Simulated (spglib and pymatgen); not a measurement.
Total pair distribution g(r) of the ideal crystal, all pairs weighted alike, broadened by a Gaussian of σ = 0.08 Å:

```
r (Å) | g(r)
      2.4 |  0.00
      2.5 |  0.01
      2.6 | # 0.33
      2.7 | ############## 3.25
      2.8 | ############################## 7.12
      2.9 | ################ 3.85
      3.0 | ### 0.65
      3.1 |  0.04
      3.2 |  0.00
      3.3 |  0.00
      3.4 |  0.00
      3.5 |  0.01
      3.6 | # 0.28
      3.7 | ###### 1.44
      3.8 | ####### 1.56
      3.9 | ## 0.38
      4.0 | ## 0.52
      4.1 | ########## 2.44
      4.2 | ########## 2.47
      4.3 | ## 0.52
      4.4 |  0.02
      4.5 |  0.00
      4.6 |  0.00
      4.7 |  0.01
      4.8 | ## 0.39
      4.9 | ############ 2.74
      5.0 | ####################### 5.37
      5.1 | ############## 3.24
      5.2 | ## 0.57
      5.3 |  0.03
      5.4 |  0.04
      5.5 | ## 0.38
      5.6 | #### 0.86
      5.7 | ### 0.66
      5.8 | ## 0.54
      5.9 | # 0.19
      6.0 |  0.01
```

Task: Which structure gives this pair distribution?
A) InSb, F-43m (No. 216), a = b = c = 6.6332 Å, α = β = γ = 90.00°
B) Sb2Os, Pnnm (No. 58), a = 5.9654 Å, b = 6.7235 Å, c = 3.2431 Å, α = β = γ = 90.00°
C) Li3Sb, Fm-3m (No. 225), a = b = c = 6.5449 Å, α = β = γ = 90.00°
D) MnSb, P6₃/mmc (No. 194), a = b = 4.1537 Å, c = 5.7878 Å, α = β = 90.00°, γ = 120.00°

Result: D, MnSb, P6₃/mmc (No. 194), a = b = 4.1537 Å, c = 5.7878 Å, α = β = 90.00°, γ = 120.00°

Other candidates: Li3Sb, DFT-relaxed, Materials Project mp-2074; Sb2Os, DFT-relaxed, Materials Project mp-2695; InSb, DFT-relaxed, Materials Project mp-20012.

Structure: Materials Project mp-786, relaxed with DFT. By spglib and pymatgen, symprec 0.01 Å.
